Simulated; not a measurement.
A starting guess for Mg2Ge:

```yaml
crystal:
  lattice:
    - [0.00000, 3.26770, 3.26770]
    - [3.26770, 0.00000, 3.26770]
    - [3.26770, 3.26770, 0.00000]
  atoms:
    - { symbol: Ge, position: [0.00000, 0.00000, 0.00000] }
    - { symbol: Mg, position: [0.25000, 0.25000, 0.25000] }
    - { symbol: Mg, position: [0.75000, 0.75000, 0.75000] }
```

Q: What pressure does the unnamed program at the PBE level (PAW) find here?

A: -2.4 GPa.

Q: Cell and atoms are relaxed under the start's symmetry. What changes?

A: The volume shrinks by 5.2 % and the energy changes by -10 meV/atom; space group Fm-3m. Structure at the end of this first relaxation, on a coarse k-mesh:
```yaml
crystal:
  lattice:
    - [0.00000, 3.20980, 3.20980]
    - [3.20980, 0.00000, 3.20980]
    - [3.20980, 3.20980, 0.00000]
  atoms:
    - { symbol: Ge, position: [0.00000, 0.00000, 0.00000] }
    - { symbol: Mg, position: [0.25000, 0.25000, 0.25000] }
    - { symbol: Mg, position: [0.75000, 0.75000, 0.75000] }
```

The PBE relaxation kept the symmetry of its start.

Potentials: the later of the program's two PAW sets.
